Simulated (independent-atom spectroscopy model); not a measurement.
Calculated: specular X-ray reflectivity by Parratt recursion with Névot-Croce roughness and Henke factors; no beam divergence or background; θ is the grazing angle of incidence, not 2θ. Photon energy 8047.8 eV (λ = 1.5406 Å).

**Question.** A film of CoSi₂ lies on SiC (density 3.21 g/cm³, roughness 0.51 nm). What thickness, density and surface roughness give this curve?

```
θ (°)  log₁₀ R
 0.08    -0.02
 0.11    -0.03
 0.14    -0.04
 0.17    -0.05
  0.2    -0.06
 0.23    -0.09
 0.26    -0.13
 0.29    -0.26
 0.32    -0.81
 0.35    -0.96
 0.38    -1.41
 0.41    -1.59
 0.44    -1.60
 0.47    -1.99
  0.5    -2.17
 0.53    -2.06
 0.56    -2.29
 0.59    -2.69
 0.62    -2.57
 0.65    -2.54
 0.68    -2.87
 0.71    -3.17
 0.74    -2.96
 0.77    -2.98
  0.8    -3.35
 0.83    -3.60
 0.86    -3.34
 0.89    -3.36
 0.92    -3.77
 0.95    -4.02
 0.98    -3.71
 1.01    -3.72
 1.04    -4.15
 1.07    -4.46
  1.1    -4.08
 1.13    -4.06
 1.16    -4.49
 1.19    -4.94
 1.22    -4.45
 1.25    -4.39
 1.28    -4.79
 1.31    -5.48
 1.34    -4.85
 1.37    -4.71
  1.4    -5.07
 1.43    -6.07
 1.46    -5.26
 1.49    -5.03
 1.52    -5.33
 1.55    -6.59
 1.58    -5.71
 1.61    -5.36
 1.64    -5.58
 1.67    -6.73
  1.7    -6.20
 1.73    -5.70
 1.76    -5.83
 1.79    -6.70
 1.82    -6.72
 1.85    -6.05
```

**Answer.** The curve was made with thickness 34.8 nm, density 4.53 g/cm³ and roughness 0.88 nm. In a fit the fringe spacing fixes the thickness, the fringe contrast, and the critical angle where the film's is the higher one, the density, and the decay at high angle the roughness. Three successive clear minima on this grid, from 1.55° to 1.82°, give λ/(2Δsin θ) ≈ 33 nm without a refraction correction.
